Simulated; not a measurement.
# Two states of FeAs

```xyz
4
Lattice="5.1816 2.5908 2.5908 2.5908 5.1816 2.5908 2.5908 2.5908 5.1816" Properties=species:S:1:pos:R:3 pbc="T T T"
Fe    0.0000    0.0000    0.0000
Fe    5.1816    5.1816    5.1816
As    2.5908    2.5908    2.5908
As    7.7724    7.7724    7.7724
```

Level: r2SCAN; 500 eV; 6×6×6 Γ-centred mesh; fermi-dirac occupations (width 0.1 eV); the program, fixed geometry.

State A: Fe1 up, Fe2 down (collinear spin). State B: Fe1 up, Fe2 up (collinear spin).

Task: Compare the two self-consistent states.

Result: State A is lower by 38.8 meV an atom at zero smearing; in free energy at this smearing B lies +37.0 meV an atom from A.

```
state  free energy (meV/atom)  largest moment in a small sphere (μB)  net moment (μB/cell)  gap on mesh (eV)  pressure (GPa)  largest force (eV/Å)
    A                     0.0                                   3.32                  0.00             metal            -2.5                  0.00
    B                    37.0                                   3.15                  6.29             metal            -5.6                  0.04
```

Origin: a known structure type with other elements, at an estimated volume, so it need not be a known compound. Caveats: the k mesh is coarse if the cell is a metal.

Run times: of two timed runs behind this (inputs of 4 atoms), the shorter needed 45 s of wall time and the longer 2.7 min, on one thread of AMD EPYC 9R45 (Zen 5). Launch command: `dft run input.yaml --threads 1 --pin off --max-ram 2560MiB --backend cpu --events-out ev --progress --plain --runs-dir out`. The hosts were shared with other jobs. The program was a development build.
